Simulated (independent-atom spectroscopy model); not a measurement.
## X-ray reflectivity of HfN / GaP / TiN / Si

Simulated: specular X-ray reflectivity by Parratt recursion with Névot-Croce roughness and Henke factors; no beam divergence or background; θ is the grazing angle of incidence, not 2θ. Photon energy 8047.8 eV; layers from the top.

```csv
layer,density (g/cm³),thickness (nm),roughness of its top (nm)
HfN,13.08,7.68,0.12
GaP,3.77,15.6,0.93
TiN,4.53,11.7,0.86
Si,2.33,substrate,0.52
```

```
θ (°)  log₁₀ R
 0.08    -0.01
 0.11    -0.02
 0.14    -0.02
 0.17    -0.03
  0.2    -0.03
 0.23    -0.04
 0.26    -0.05
 0.29    -0.07
 0.32    -0.11
 0.35    -0.11
 0.38    -0.18
 0.41    -0.26
 0.44    -0.29
 0.47    -0.39
  0.5    -0.53
 0.53    -0.63
 0.56    -0.79
 0.59    -1.09
 0.62    -1.39
 0.65    -1.50
 0.68    -1.75
 0.71    -2.33
 0.74    -2.41
 0.77    -2.20
  0.8    -2.24
 0.83    -2.19
 0.86    -2.03
 0.89    -2.03
 0.92    -2.17
 0.95    -2.23
 0.98    -2.16
 1.01    -2.18
 1.04    -2.38
 1.07    -2.60
  1.1    -2.63
 1.13    -2.67
 1.16    -2.88
 1.19    -3.06
 1.22    -2.99
 1.25    -2.99
 1.28    -3.16
 1.31    -3.21
 1.34    -3.03
 1.37    -2.98
  1.4    -3.09
 1.43    -3.19
 1.46    -3.12
 1.49    -3.09
 1.52    -3.19
 1.55    -3.31
```

The reflectivity stays below one half from 0.47° on. Away from its ends the grid shows 6 minima deeper than 0.02 in log₁₀ R, and log₁₀ R is -3.3 at 1.55°.
